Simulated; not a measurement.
A run. Input:

Input:
```yaml
crystal:
  lattice:
    - [6.2960652772, 0.0, 0.0]
    - [0.0, 6.2960652772, 0.0]
    - [0.0, 0.0, 6.2960652772]
  atoms:
    - { symbol: Ge, position: [0.121371416, 0.878628584, 0.378628584] }
    - { symbol: Ge, position: [0.378628584, 0.121371416, 0.878628584] }
    - { symbol: Ge, position: [0.621371416, 0.621371416, 0.621371416] }
    - { symbol: Ge, position: [0.878628584, 0.378628584, 0.121371416] }
    - { symbol: Te, position: [0.877007742, 0.122992258, 0.622992258] }
    - { symbol: Te, position: [0.622992258, 0.877007742, 0.122992258] }
    - { symbol: Te, position: [0.377007742, 0.377007742, 0.377007742] }
    - { symbol: Te, position: [0.122992258, 0.622992258, 0.877007742] }
    - { symbol: Pt, position: [0.5145988813, 0.4854011187, 0.9854011187] }
    - { symbol: Pt, position: [0.9854011187, 0.5145988813, 0.4854011187] }
    - { symbol: Pt, position: [0.0145988813, 0.0145988813, 0.0145988813] }
    - { symbol: Pt, position: [0.4854011187, 0.9854011187, 0.5145988813] }
kpoints:
  mp_grid: { grid: [5, 5, 5] }
hamiltonian:
  xc: r2scan
  pseudopotentials: { kind: paw }
scf:
  occupations: { method: gaussian, width: 0.01 }
relax:
  f_tol: 0.01
  max_steps: 60
  cell: { stress_tol: 0.008 }
output: { eigenvalues: true }
```

Output (shortened):

```
Pseudopotential: Ge, paw, valence charge 14
Pseudopotential: Te, paw, valence charge 16
Pseudopotential: Pt, paw, valence charge 18
Functional definition: r2SCAN
Crystal: 12 atoms, lattice volume = 249.579 Å³
Basis set: ecut = 500 eV, 6355 PW (Γ), exchange–correlation on 192×192×192 points (64 copies of the dense FFT grid, shifted against one another)
Bands: 116, of which v1, the nominal top of the filled ones, is band 96 counted from 1 (95 counted from 0)
Symmetry: 12 space group operations
Space group: P213 (ITA 198), of the structure as read, at distance tolerance 6.3e-5 Å
k-points: 11 of 125 (time reversal used)
SCF 1 converged in 8 iterations: F = -95343.773226 eV  dr2 = 6.22e-9
relax step   1: F+E_penalty+E_count = -95343.77322592 eV  Δ(F+E_penalty+E_count) = +0.000e0 eV  max|allowed force component| = 1.471e-2 eV/Å  Δτ_max = 0.0000 Å  P = +0.003 GPa  Ω = 249.579 Å³  (8 SCF iters, dr2 threshold 1.00e-7 eV, accepted)
Crystal: 12 atoms, lattice volume = 249.447 Å³
SCF 2 converged in 7 iterations: F = -95343.772879 eV  dr2 = 1.48e-9
relax step   2: F+E_penalty+E_count = -95343.77287900 eV  Δ(F+E_penalty+E_count) = +3.469e-4 eV  max|allowed force component| = 2.665e-2 eV/Å  Δτ_max = 0.0081 Å  P = +0.054 GPa  Ω = 249.447 Å³  energy of the carried Pulay correction = +3.744e-5 eV  (7 SCF …
Crystal: 12 atoms, lattice volume = 249.598 Å³
SCF 3 converged in 9 iterations: F = -95343.773380 eV  dr2 = 1.31e-12
relax step   3: F+E_penalty+E_count = -95343.77337983 eV  Δ(F+E_penalty+E_count) = -1.539e-4 eV  max|allowed force component| = 2.678e-4 eV/Å  Δτ_max = 0.0022 Å  P = -0.012 GPa  Ω = 249.598 Å³  energy of the carried Pulay correction = -5.427e-6 eV  (9 SCF iters, accepted)
Crystal: 12 atoms, lattice volume = 249.555 Å³
SCF 4 converged in 5 iterations: F = -95343.773393 eV  dr2 = 1.94e-10
relax step   4: F+E_penalty+E_count = -95343.77339267 eV  Δ(F+E_penalty+E_count) = -1.284e-5 eV  max|allowed force component| = 3.452e-4 eV/Å  Δτ_max = 0.0001 Å  P = +0.009 GPa  Ω = 249.555 Å³  energy of the carried Pulay correction = +6.880e-6 eV  (5 SCF …
Crystal: 12 atoms, lattice volume = 249.567 Å³
SCF 5 converged in 5 iterations: F = -95343.773390 eV  dr2 = 8.64e-11
relax step   5: F+E_penalty+E_count = -95343.77338960 eV  Δ(F+E_penalty+E_count) = +3.074e-6 eV  max|allowed force component| = 1.898e-4 eV/Å  Δτ_max = 0.0001 Å  P = +0.003 GPa  Ω = 249.567 Å³  energy of the carried Pulay correction = +3.311e-6 eV  (5 SCF …
Crystal: 12 atoms, lattice volume = 249.567 Å³
SCF 6 converged in 5 iterations: F = -95343.773390 eV  dr2 = 2.99e-13
relax step   6: F+E_penalty+E_count = -95343.77338960 eV  Δ(F+E_penalty+E_count) = +0.000e0 eV  max|allowed force component| = 1.903e-4 eV/Å  Δτ_max = 0.0000 Å  P = +0.003 GPa  Ω = 249.567 Å³  stress off target by 2.53e-3 GPa  SCF on the basis re-selected at …
SCF converged after 5 iterations
Stability not checked: this state was not tested for a lower state beside it, because too few of the mixer's solves of this state at the end of the SCF gave a …
Free energy (F): -95343.773390 eV
Harris-Foulkes:  -95343.773390 eV  (|F-HF|=2.91e-11)
Internal energy: -95343.773390 eV  (E = F + TS)
E sigma→0 (E₀):  -95343.773390 eV
Fermi energy:    13.973262 eV
--- Per-component energies (eV) ---
  E_band       = -2391.991800
  E_kinetic    = 3719.666039
  E_local      = -20820.428423  (includes V_loc(G=0)·N_el)
  E_nonlocal   = 1236.405627
  E_hartree    = 9738.086510
  E_xc         = -1743.072342
  E_vxc        = -2077.446954  (∫ρ·V_xc dr)
  E_paw        = -64799.971979  (= ΣΔE_a)
  E_vpaw       = -4055.999620  (= ΣTr[D̂ρ^β])
  E_aug_tail   = 0.000540  (compensation charges beyond the density's cutoff)
  E_vtau       = 129.638012  (kinetic-family band-sum trace: ∫τ·v_τ [+ j·A + Jᵃ·Aᵃ] dr)
  E_ewald      = -22670.329742
  E_core_change = -4.129619  (= ΣΔE_core)
  E_smearing   =  0.000000  (= −TS)
  E_closure    = 0.000000  (closes the sum)
  Σ components = -95343.773390   (vs F -95343.773390, Δ=0.00e0)
--- Forces (eV/Å), atoms counted from 1 ---
  atom   1  Ge     0.00019028    -0.00019028    -0.00019028
  atom   2  Ge    -0.00019028     0.00019028    -0.00019028
  atom   3  Ge     0.00019028     0.00019028     0.00019028
  atom   4  Ge    -0.00019028    -0.00019028     0.00019028
  atom   5  Te     0.00001552    -0.00001552    -0.00001552
  atom   6  Te    -0.00001552     0.00001552    -0.00001552
  atom   7  Te     0.00001552     0.00001552     0.00001552
  atom   8  Te    -0.00001552    -0.00001552     0.00001552
  atom   9  Pt     0.00000498    -0.00000498    -0.00000498
  atom  10  Pt    -0.00000498     0.00000498    -0.00000498
  atom  11  Pt     0.00000498     0.00000498     0.00000498
  atom  12  Pt    -0.00000498    -0.00000498     0.00000498
  max |Σ_I F_I| component: 4.00e-17 eV/Å
--- Stress (GPa, compression-positive) ---
        0.002525       0.000000       0.000000
        0.000000       0.002525       0.000000
        0.000000       0.000000       0.002525
  P = ⅓ Tr σ = 0.0025 GPa (0.025 kbar)
--- Band table (eV; the first three rows and the last of 11) ---
  k-point 0: bands = ["-87.1187", "-87.1187", "-87.1187", "-87.1187", "-40.7689", "-40.7689", "-40.7689", "-40.7683", "-40.7683", "-40.7681", "-40.7681", "-40.7681", "-40.6294", "-40.6293", "-40.6293", "-40.6293", "-24.3325", "-24.3325", "-24.3325", …
  k-point 1: bands = ["-87.1187", "-87.1187", "-87.1187", "-87.1187", "-40.7689", "-40.7689", "-40.7687", "-40.7683", "-40.7683", "-40.7681", "-40.7681", "-40.7681", "-40.6293", "-40.6293", "-40.6293", "-40.6293", "-24.3327", "-24.3325", "-24.3324", …
  k-point 2: bands = ["-87.1187", "-87.1187", "-87.1187", "-87.1187", "-40.7689", "-40.7688", "-40.7685", "-40.7684", "-40.7683", "-40.7682", "-40.7682", "-40.7681", "-40.6293", "-40.6293", "-40.6293", "-40.6293", "-24.3327", "-24.3326", "-24.3322", …
  k-point 10: bands = ["-87.1187", "-87.1187", "-87.1187", "-87.1187", "-40.7688", "-40.7688", "-40.7687", "-40.7687", "-40.7681", "-40.7681", "-40.7681", "-40.7680", "-40.6293", "-40.6293", "-40.6293", "-40.6293", "-24.3328", "-24.3327", "-24.3317", …
--- Relaxed structure (5 steps of the walk, 4 accepted, 1 SCFs on fresh bases) ---
  F+E_penalty+E_count = -95343.77338960 eV   max|allowed force component| = 1.903e-4 eV/Å   (the final SCF, on the basis selected at the relaxed cell)
  cell:  # Å, volume = 249.5672 Å³
    - [6.295967463414433, 0.0, 0.0]
    - [0.0, 6.295967463414433, 0.0]
    - [0.0, 0.0, 6.295967463414433]
  atoms:
    - { symbol: Ge, position: [0.12142132320770078, 0.8785786767922993, 0.3785786767922993] }
    - { symbol: Ge, position: [0.3785786767922993, 0.12142132320770078, 0.8785786767922993] }
    - { symbol: Ge, position: [0.6214213232077008, 0.6214213232077008, 0.6214213232077008] }
    - { symbol: Ge, position: [0.8785786767922993, 0.3785786767922993, 0.12142132320770078] }
    - { symbol: Te, position: [0.8768065595020433, 0.12319344049795658, 0.6231934404979566] }
    - { symbol: Te, position: [0.6231934404979566, 0.8768065595020433, 0.12319344049795658] }
    - { symbol: Te, position: [0.37680655950204345, 0.37680655950204345, 0.37680655950204345] }
    - { symbol: Te, position: [0.12319344049795658, 0.6231934404979566, 0.8768065595020433] }
    - { symbol: Pt, position: [0.5144984522250706, 0.4855015477749295, 0.9855015477749296] }
    - { symbol: Pt, position: [0.9855015477749296, 0.5144984522250706, 0.4855015477749295] }
    - { symbol: Pt, position: [0.014498452225070567, 0.014498452225070567, 0.014498452225070567] }
    - { symbol: Pt, position: [0.4855015477749295, 0.9855015477749296, 0.5144984522250706] }
```

Cost: roughly 5 core-minutes on shared cores.

Space group P2_13. The workflow started from a Materials Project entry (that database holds measured and hypothetical structures alike); the Crystallography Open Database copy checked does not list it. Its standing as an ambient phase is unchecked. Symmetry was held in the r²SCAN relaxation; its stability against distortions is not shown here. The run is not spin-polarised. Scalar-relativistic: spin–orbit coupling is off unless named, which matters more the heavier the elements.

Potentials: the later of the program's two PAW sets.

The program is a plane-wave DFT code.
